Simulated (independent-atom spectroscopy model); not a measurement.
# I: photoelectron survey

Material: I, density 4.955 g/cm³ (from a cell in the Crystallography Open Database). Simulated without chemical shifts from Dirac-Slater cross sections, dipole angular factors and TPP-2M paths; analyser transmission is flat. The TPP-2M gap parameter is set to 0, which shortens the paths if the solid is an insulator. At this photon energy non-dipole terms are ignored and TPP-2M is extrapolated. Listed are full shells bound by more than 14 eV, with kinetic energy above 150 eV and area above 1 % of the strongest (a doublet is listed only if both partners pass the cuts on binding and kinetic energy, and then whole if its stronger partner passes 1 %); Auger lines and the 2s levels of N, O and F are left out, and shallow levels are bands in real solids.

Conditions: photon energy 9251.7 eV, 90° between source and analyser.

```csv
binding energy (eV),assignment,relative intensity
48.9,I 4d5/2,1.0
50.6,I 4d3/2,0.77
123.0,I 4p,8.3
186.0,I 4s,5.0
619.3,I 3d5/2,6.1
630.8,I 3d3/2,4.5
875.0,I 3p3/2,25.6
931.0,I 3p1/2,14.6
1072.0,I 3s,20.9
4557.0,I 2p3/2,100.0
4852.0,I 2p1/2,55.3
5188.0,I 2s,55.6
```
